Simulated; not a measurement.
# Pa3Te

Method: PBEsol, scalar-relativistic; collinear spin; PAW, 420 eV, 8×8×8 k-mesh, Gaussian smearing of 0.05 eV. The datasets are the program's generated set soft_2.

```
CELL_PARAMETERS angstrom
4.51280 0.00000 0.00000
0.00000 4.51280 0.00000
0.00000 0.00000 4.51280
ATOMIC_POSITIONS crystal
Pa 0.00000 0.50000 0.50000
Pa 0.50000 0.00000 0.50000
Pa 0.50000 0.50000 0.00000
Te 0.00000 0.00000 0.00000
```

The chain of runs began from a structure of the Materials Project database, expanded in volume; all values here are this work's own. Such entries can be computed or ordered models and not known phases.

Magnetic state: non-magnetic, site spin moments none.

Path: Γ–X–M–Γ–R–X | R–M, with Γ = (0.000, 0.000, 0.000), X = (0.000, 0.500, 0.000), M = (0.500, 0.500, 0.000), R = (0.500, 0.500, 0.500) in reciprocal vectors of the calculation's cell.

Task: Is it a metal or an insulator, and if it has a gap, where are the band edges on this path?

Result: A metal: bands cross the Fermi level.

Bands as a text map, energy in eV from the Fermi level (dashes), each leg drawn with the same width, + spin up, o spin down, # both:
```
  4.86 |       ### # ### #       ##    ## ##     # ##
  4.57 |        #   #   ##            #  ##     ###  
  4.29 |   #     #   # ## ##    #  #  #####    # ### 
  4.00 |       #########  #    # #  ## #   #### #####
  3.71 |  #   #   # #####  #  #   #   #  ##     #####
  3.43 |     #######    ##  # #       # ####   ####  
  3.14 |##########      # # ##  #  # ###  ##  ####   
  2.86 |   ##    ###  # ####   # # #### ### #####  ##
  2.57 |################# ##### #####################
  2.29 |#######################################     #
  2.00 |############################ ####### ########
  1.71 |################  ###########################
  1.43 |  ############ #####  ###    #######         
  1.14 |#############################################
  0.86 |#######  ## ######################  #########
  0.57 |  ##  ########### ##   ####   ######   ######
  0.29 |    #  ###########       #       ###        #
  0.00 |-----##-#---###--#-------##------##--------##
 -0.29 |#     #  ##### ## #  #  #  #######  #######  
 -0.57 | ### #### ########### ## ####################
 -0.86 |    ### ##   # ##       #      ####     ###  
 -1.14 |    ####  ##  #####    #        #  #     # ##
 -1.43 |   # #    # ###   ##   #  #    # #       ####
 -1.71 |    #    ####  # ###     #    #         #    
 -2.00 |  ### ####         #    #     ######   #     
 -2.29 | ######         # ### #   ## #        #      
 -2.57 |###  #           # ### # #  #       ###      
 -2.86 | ##                 # #                      
        Γ      X      M      Γ      R      XR       M
```

With 55 valence electrons in the calculation's cell and no magnetic order, the bands, two electrons each, can't all be full or empty: band theory demands a metal. (Only strong correlation, outside this picture, could make a Mott insulator of it.)

These numbers lack spin–orbit coupling. The starting moments died out; a magnetic state reached from other starts isn't excluded.

Cost: the run behind this (4 atoms in its input, 2 SCF iterations) took 37 s on 4 threads (processor not recorded). The program was a development build.
